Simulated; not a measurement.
Formation energy of AcSb in the rocksalt structure

The computed numbers are results of PBE, scalar-relativistic (no spin polarisation) in a plane-wave PAW code at 600 eV, 10×10×10 k-mesh, Gaussian smearing of 0.05 eV; PAW files: the program's generated set soft_2.

The cell came from substitution into a structure type; whether the compound takes it is for experiment to say.

The structure is cubic, space group Fm-3m (No. 225). Conventional cell: a = 6.793 Å, b = 6.793 Å, c = 6.793 Å, α = 90.00°, β = 90.00°, γ = 90.00°. Ac (site symmetry m-3m) is surrounded by 6 Sb at 3.40 Å. Sb (site symmetry m-3m) is surrounded by 6 Ac at 3.40 Å. (Neighbours are counted to 15 % beyond the shortest distance.)

The elements were computed in their standard states with the same datasets, cutoff and functional (metals past bismuth relaxed, though not below 94.5 % of their measured volumes, the rest of the way estimated from pressure and bulk modulus). Absolute energies hang on the potentials; compare differences alone.

Energy of the relaxed cell (2 atoms, smearing extrapolated to zero): -22521.528 eV. Elements, in eV/atom: Ac -16034.583, Sb -6484.491.

Task: What is the formation energy?

Result: [-22521.528 − (1 × -16034.583 + 1 × -6484.491)] / 2 = -1.23 eV/atom, or -118 kJ per mole of atoms.

The value is for 0 K, without zero-point energy. A negative value shows stability against the elements alone, not against other compounds or structures.

Bader charges against formal ones: Ac +1.66 (+3), Sb −1.66 (−3). The cations give up 55 % of the formal charge; Bader charges stay under formal ones because the anions' density reaches into the cations' basins, the more so the higher the formal charge and the softer the anion.

Formal charges Ac³⁺, Sb³⁻ balance and leave closed shells on every ion, yet the run finds no gap: the anions' valence bands overlap the cations' empty bands by 0.2 eV on the mesh. Semilocal functionals make gaps too small, by up to about 1 eV in such compounds, so the real crystal may have a narrow gap or be a semimetal.

Spin–orbit coupling, which matters for such heavy elements, is left out.

Run times: 8 of the runs behind this (PBE single point; inputs of 2 atoms) took 18 to 70 s of wall time each (median 19 s), on 2 threads (processor not recorded). Launch command: `dft run input.yaml --threads 2 --pin off --max-ram 2662MiB --backend cpu --events-out ev --progress --plain --runs-dir out`. The program was a development build.
